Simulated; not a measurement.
Input file for the program:

Input:
```yaml
crystal:
  lattice:
    - [4.1055195941, 0.0, 0.0]
    - [0.0, 4.1055195941, 0.0]
    - [0.0, 0.0, 4.1055195941]
  atoms:
    - { symbol: Mn, position: [0.5, 0.5, 0.0], spin: 3.81 }
    - { symbol: Mn, position: [0.0, 0.5, 0.5], spin: 3.81 }
    - { symbol: Mn, position: [0.5, 0.0, 0.5], spin: 3.81 }
    - { symbol: Ge, position: [0.0, 0.0, 0.0], spin: -0.32 }
    - { symbol: B, position: [0.5, 0.5, 0.5], spin: -0.54 }
kpoints:
  mp_grid: { grid: [10, 10, 10] }
hamiltonian:
  xc: r2scan
  pseudopotentials: { paw: { folder: ./paw }, kind: paw }
magnetization: { spin_polarized: true }
scf:
  occupations: { method: gaussian, width: 0.05 }
checkpoint: { read: metal.run }
output: { write_density: true, elf: true, volumetric_format: npy }
basis: { fft_grid_basis: typed }
```

Output (shortened):

```
Pseudopotentials: kind: paw
Pseudopotential: Mn, paw, valence charge 15
Pseudopotential: Ge, paw, valence charge 14
Pseudopotential: B, paw, valence charge 3
Functional definition: r2SCAN
Crystal: 5 atoms, lattice volume = 69.200 Å³
Basis set: ecut = 500 eV, 1791 PW (Γ), exchange–correlation on 120×120×120 points (64 copies of the dense FFT grid, shifted against one another)
Bands: 45, of which v1, the nominal top of the filled ones, is band 31 counted from 1 (30 counted from 0)
Symmetry: 48 space group operations
Space group: Pm-3m (ITA 221), of the structure as read, at distance tolerance 4.1e-5 Å
k-points: 56 of 1000
PAW frozen core: Mn, regenerated for the run's functional
PAW frozen core: Ge, regenerated for the run's functional
PAW frozen core: B, regenerated for the run's functional
Initial density: read from a saved state, or passed on in memory by an earlier SCF of this step, an earlier step, the calling program or the single point that …
Stability of the state it starts from, as read at its close in the collinear treatment (another_mixer)
Starting moments: Σ|m| = 12.29 μB on 5 of 5 sites; this step starts from the density that it was given
Initial wavefunctions: pseudopotential atomic-orbital guess
Eigensolver: davidson
Functional: x = r2scan, c = r2scan; τ floored in thin density (d = 2e-4 eV/Å³)
iter 1 solved again at ethr=3.43e-8 eV; its pass at ethr=3.10e-3 eV (dr2=2.13e-5 eV) is discarded
SCF iter   1: F=—  HF=-16171.813359 eV  |F-HF|=—  |Δ(HF+E_count)|=         —  Δρ=2.28e-7 (↑2.28e-7 ↓2.06e-7)  dr2=9.95e-11  dr2_τ=2.37e-12  dr2_m=6.63e-12  M=10.591 μB ∫|m|=11.834 μB  β_m=1.20  ethr=3.43e-8  ⟨swp⟩=3.9  Hψ=31799  notcnv=0
all-band conjugate gradients solve this SCF's bands
preconditioner: auto → Kerker (q_TF=auto, 2.679 Å⁻¹)
spin=Collinear: Kerker preconditioning applied to the charge; magnetization (m = ρ↑ − ρ↓) channel mixes plain (no charge-response kernel on spin).
SCF iter   2: F=-16171.813359 eV  HF=-16171.813359 eV  |F-HF|=1.27e-11  |Δ(HF+E_count)|=   1.43e-7  Δρ=1.04e-7 (↑1.04e-7 ↓9.74e-8)  dr2=1.08e-11  dr2_τ=1.74e-12  dr2_m=3.76e-12  M=10.591 μB ∫|m|=11.834 μB  ethr=1.00e-12  ⟨swp⟩=5.9  Hψ=15993  notcnv=0
SCF 1 converged in 2 iterations: F = -16171.813359 eV  dr2 = 1.08e-11
Stability not checked (another_mixer)
SCF converged after 2 iterations
Magnetization: 10.5905 μB (36.2953 up, 25.7047 down)
Absolute magnetization: 11.8287 μB (∫|ρ↑−ρ↓|, with the PAW one-centre terms)
Spin contamination: 0.4747 ħ² per cell (⟨S²⟩ above its minimum at these occupations)
Per-site moments (μB) at R_I (Å): [(3.2514290802412416, 0.8467634162831249), (3.25142908024124, 0.8467634162831249), (3.251429080241238, 0.8467634162831249), (-0.14677468435325147, 1.1975043074289702), (-0.296379670320792, 0.8467634162831249)]
Free energy (F): -16171.813359 eV
Harris-Foulkes:  -16171.813359 eV  (|F-HF|=1.27e-11)
Internal energy: -16171.811411 eV  (E = F + TS)
E sigma→0 (E₀):  -16171.812385 eV
Entropy (-TS):   -0.001947 eV (-0.389 meV/atom)
Fermi energy:    13.537985 eV
--- Per-component energies (eV) ---
  E_band       = -918.274477
  E_kinetic    = 1089.007220
  E_local      = -8586.475551  (includes V_loc(G=0)·N_el)
  E_nonlocal   = 1619.340403
  E_hartree    = 3453.764224
  E_xc         = -406.834806
  E_vxc        = -567.262277  (∫ρ·V_xc dr)
  E_paw        = -6130.160251  (= ΣΔE_a)
  E_vpaw       = -1419.260774  (= ΣTr[D̂ρ^β])
  E_aug_tail   = 0.000219  (compensation charges beyond the density's cutoff)
  E_vtau       = 38.847621  (kinetic-family band-sum trace: ∫τ·v_τ [+ j·A + Jᵃ·Aᵃ] dr)
  E_ewald      = -7208.499539
  E_core_change = -1.953330  (= ΣΔE_core)
  E_smearing   = -0.001947  (= −TS)
  E_closure    =  0.000000  (closes the sum)
  Σ components = -16171.813359   (vs F -16171.813359, Δ=0.00e0)
  [band-id]    e_kinetic+e_local+e_nonlocal+2·e_hartree+e_vxc+e_vpaw+e_augmentation_tail+e_vtau = -918.274690   (vs E_band -918.274477, Δ=-2.13e-4)
--- Band table (eV; the first three rows and the last of 112) ---
  k-point 0 ↑: bands = ["-71.3651", "-71.3443", "-71.3443", "-38.9355", "-38.9355", "-38.9355", "-38.9088", "-38.9088", "-38.9088", "-38.6995", "-38.6995", "-38.6995", "-11.6458", "-11.6458", "-11.6458", "-11.6444", "-11.6444", "1.8659", "4.9523", "9.0430", "9.0430", "9.0430", "9.1069", "9.1069", "10.6550", "10.6550", "10.6550", "10.7878", "10.7878", "10.7878", "11.0518", "11.0518", "11.4012", "11.7043", "11.7043", "11.7043", "13.3901", "15.7970", "15.7970", "15.7970", "17.5571", "17.5571", "22.3382", "23.2125", "23.2125"]
  k-point 1 ↑: bands = ["-71.3646", "-71.3447", "-71.3443", "-38.9346", "-38.9346", "-38.9345", "-38.9091", "-38.9091", "-38.9088", "-38.7006", "-38.7000", "-38.7000", "-11.6458", "-11.6458", "-11.6458", "-11.6444", "-11.6439", "1.9544", "4.9652", "9.0008", "9.0471", "9.0471", "9.0608", "9.1603", "10.3475", "10.3475", "10.3840", "10.6346", "10.9222", "10.9222", "11.0237", "11.0538", "11.3674", "11.7044", "11.9235", "11.9235", "13.4947", "15.8280", "15.8280", "15.8803", "17.5882", "17.9542", "22.5080", "22.7011", "22.7187"]
  k-point 2 ↑: bands = ["-71.3633", "-71.3460", "-71.3443", "-38.9321", "-38.9321", "-38.9318", "-38.9102", "-38.9102", "-38.9091", "-38.7035", "-38.7015", "-38.7015", "-11.6459", "-11.6459", "-11.6458", "-11.6441", "-11.6426", "2.2161", "4.9653", "8.6148", "9.0617", "9.0617", "9.1096", "9.3115", "9.8829", "9.9830", "9.9830", "10.5788", "10.7332", "10.9018", "10.9018", "11.0575", "11.2694", "11.7046", "12.4590", "12.4590", "13.5838", "15.8598", "15.8598", "16.0505", "17.6852", "19.0921", "21.6747", "21.9878", "21.9878"]
  k-point 55 ↓: bands = ["-66.2873", "-66.2873", "-66.2873", "-34.1410", "-33.9469", "-33.9469", "-33.7625", "-33.7625", "-33.7625", "-33.6591", "-33.6591", "-33.6591", "-11.6460", "-11.6460", "-11.6460", "-11.6361", "-11.6361", "4.7629", "6.0671", "8.4245", "8.4245", "8.4245", "10.0680", "10.0680", "10.0680", "14.1073", "14.1073", "14.1073", "14.6418", "14.6418", "14.6418", "15.6986", "15.6986", "15.8978", "16.5456", "16.5456", "16.5456", "18.0905", "18.0905", "18.0905", "25.2849", "25.2849", "25.2849", "25.2885", "25.2885"]
  band table: 45 of 45 bands, residual norms ≤ 1.0e-3 eV
```

Cost: about 50 core-seconds (a rough figure) on shared cores.

The start of the workflow was typed in or built on a structure type; neither database checked (COD, Materials Project) lists it. Its standing as an ambient phase is unchecked. The cell was relaxed with r²SCAN under the symmetry of its start; whether a distortion lowers the energy is not shown. Magnetic state: ferromagnetic, chosen from 4 collinear starts compared on coarse meshes (ties went to the first, and starts can fall back to one state), not a proven ground state. Other orbital occupations within this spin state were not tried. For itinerant 3d metals, meta-GGAs of the SCAN family and hybrids are commonly reported to give too large moments. Spin–orbit coupling is left out wherever it is not named.

Potentials: the earlier of the program's two PAW sets. The files were generated under PBE; for other functionals the program regenerates the frozen cores, and for LDA and PBEsol the local potential too.

The program is a plane-wave DFT code.
